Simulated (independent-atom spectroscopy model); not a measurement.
**Ti₄Tl₂O₉: ion backscattering**

Material: Ti₄Tl₂O₉, density 5.898 g/cm³ (from a DFT-relaxed cell). Simulated ion backscattering from a thin film (Rutherford cross sections with L'Ecuyer screening, mean atomic weights, no energy loss or resonances); ideal resolution, and atoms about as light as the ion give no peak.

Input settings:

```yaml
task: "rbs"
elements: ["Ti", "Tl", "O"]
counts: [4, 2, 9]
density: 5.898   # g/cm^3
ion: "Li"
ion_energy: 3.0   # MeV
scattering_angle: 165   # deg
```

Conditions: 3 MeV ⁷Li ions, scattering angle 165°.

```csv
energy (keV),assignment,relative intensity,kinematic factor,cross section (b/sr)
471,O,3.0,0.1570,0.0567
1679,Ti,14.4,0.5596,0.620
2621,Tl,100.0,0.8737,8.62
```

Task: How do the shares of the listed intensity compare with the atomic fractions?

Result: Tl: 85.2 % of the intensity, 13.3 % of the atoms; Ti: 12.3 % of the intensity, 26.7 % of the atoms; O: 2.5 % of the intensity, 60.0 % of the atoms. The Rutherford cross section grows roughly as Z².
